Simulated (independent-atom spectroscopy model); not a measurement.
## X-ray reflectivity of TiN / SiC

Simulated: specular X-ray reflectivity by Parratt recursion with Névot-Croce roughness and Henke factors; no beam divergence or background; θ is the grazing angle of incidence, not 2θ. Photon energy 17479.3 eV; layers from the top.

```
layer  density (g/cm³)  thickness (nm)  roughness of its top (nm)
  TiN             5.17             3.6                       0.46
  SiC             3.21       substrate                       0.34
```

(θ (°), log₁₀ R): (0.100, -0.01), (0.150, -0.89), (0.200, -1.40), (0.250, -1.77), (0.300, -2.11), (0.350, -2.45), (0.400, -2.80), (0.450, -3.20), (0.500, -3.63), (0.550, -4.08), (0.600, -4.36), (0.650, -4.37), (0.700, -4.32), (0.750, -4.33), (0.800, -4.39), (0.850, -4.52), (0.900, -4.70), (0.950, -4.95), (1.000, -5.27), (1.050, -5.70), (1.100, -6.28), (1.150, -6.76), (1.200, -6.49), (1.250, -6.26), (1.300, -6.18), (1.350, -6.20), (1.400, -6.29), (1.450, -6.46), (1.500, -6.69), (1.550, -7.02), (1.600, -7.46), (1.650, -8.14)

The reflectivity stays below one half from 0.15° on. Away from its ends the grid shows 2 minima deeper than 0.02 in log₁₀ R, and log₁₀ R is -8.1 at 1.65°.
